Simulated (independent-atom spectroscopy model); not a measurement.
## X-ray reflectivity of Ag / Zr / SiO₂

Simulated: specular X-ray reflectivity by Parratt recursion with Névot-Croce roughness and Henke factors; no beam divergence or background; θ is the grazing angle of incidence, not 2θ. Photon energy 8047.8 eV; layers from the top.

```tsv
layer	density (g/cm³)	thickness (nm)	roughness of its top (nm)
Ag	9.16	5.37	0.44
Zr	6.26	2.24	0.75
SiO₂	2.2	substrate	0.22
```

```csv
θ (°),log₁₀ R
0.1,-0.02
0.15,-0.03
0.2,-0.05
0.25,-0.12
0.3,-0.20
0.35,-0.30
0.4,-0.43
0.45,-0.61
0.5,-0.83
0.55,-1.11
0.6,-1.43
0.65,-1.81
0.7,-2.21
0.75,-2.49
0.8,-2.54
0.85,-2.51
0.9,-2.51
0.95,-2.57
1,-2.69
1.05,-2.86
1.1,-3.10
1.15,-3.37
1.2,-3.58
1.25,-3.59
1.3,-3.48
1.35,-3.38
1.4,-3.33
1.45,-3.34
1.5,-3.41
1.55,-3.53
1.6,-3.73
1.65,-4.00
1.7,-4.42
1.75,-5.04
1.8,-5.15
1.85,-4.66
1.9,-4.37
1.95,-4.22
2,-4.16
2.05,-4.18
2.1,-4.26
2.15,-4.40
2.2,-4.62
2.25,-4.96
2.3,-5.53
2.35,-6.90
2.4,-5.90
2.45,-5.34
2.5,-5.08
2.55,-4.97
2.6,-4.94
2.65,-4.98
2.7,-5.08
2.75,-5.26
2.8,-5.53
2.85,-5.96
2.9,-6.66
2.95,-6.71
3,-6.13
3.05,-5.82
```

The reflectivity stays below one half from 0.4° on. Away from its ends the grid shows 5 minima deeper than 0.02 in log₁₀ R, and log₁₀ R is -5.8 at 3.05°.
